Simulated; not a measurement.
# Property card for GdMg

GdMg:
```yaml
crystal:
  lattice:
    - [3.83468, 0.00000, 0.00000]
    - [0.00000, 3.83468, 0.00000]
    - [0.00000, 0.00000, 3.83468]
  atoms:
    - { symbol: Mg, position: [0.50000, 0.50000, 0.50000], spin: 0.0 }
    - { symbol: Gd, position: [0.00000, 0.00000, 0.00000], spin: 7.9 }
```

Space group Pm-3m (No. 221), CsCl type; conventional cell a = 3.835 Å, b = 3.835 Å, c = 3.835 Å, α = 90.00°, β = 90.00°, γ = 90.00°.

Method: r²SCAN in a plane-wave PAW code. Structure relaxed to zero pressure with the same functional. Other levels are named where they apply.

### Cell and energy

- Volume per atom = 28.19 Å³
- Density = 5.35 g/cm³
- Formation energy from the elements (no fitted shifts) = -0.088 eV/atom

### Electronic structure

* **Electronic character**: metallic (no gap)
* **Density of states at the Fermi level**: 0.62 states/eV per atom (mean over ±0.08 eV)

### Magnetism

- Magnetic order: ferromagnetic
- Net moment: 3.97 μB per atom

### Mechanics

- Bulk modulus (Birch–Murnaghan fit): 414 kbar
- Pressure derivative B′: 3.4

### Charges

- Bader charges: Mg -0.59, Gd +0.59 e

The workflow started from an entry of the Crystallography Open Database (COD). Whether it is the stable phase at ambient conditions was not checked. The cell was relaxed with r²SCAN under the symmetry of its start; its stability against distortions is not shown here. The final state is ferromagnetic, chosen from 3 collinear starts compared on coarse meshes (ties went to the first, and starts can fall back to one state), not a proven ground state. The 4f shell is in the valence, and the state reached may lie above the lowest one. Other orbital occupations within this spin state were not tried. No Hubbard U is applied. The references are the lowest solids computed at this level, not always the standard phases. Spin–orbit coupling is left out wherever it is not named.

Potentials: the later of the program's two PAW sets.
